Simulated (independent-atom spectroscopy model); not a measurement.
Y₂Co₅Ni₅: electron backscattering and penetration

Material: Y₂Co₅Ni₅, density 7.703 g/cm³ (from a DFT-relaxed cell). Monte Carlo simulation with 6000 electron tracks, free-atom Dirac elastic cross sections and the Joy-Luo stopping power; no straggling, secondaries or channelling.

Beam tilt 0° from the normal.

```
beam (keV)  backscatter coefficient  mean exit energy / beam energy  depth holding 99 % of tracks (nm)  median deposition depth (nm)  radius holding 90 % of exits (nm)
        15                     0.31                            0.70                                720                           230                                390
        20                     0.30                            0.69                               1200                           370                                670
        25                     0.30                            0.69                               1700                           540                                970
```

Run: 2.2 s of CPU time on 1 thread of Intel(R) Xeon(R) Processor @ 2.60GHz (shared host), peak memory 0.87 GiB.
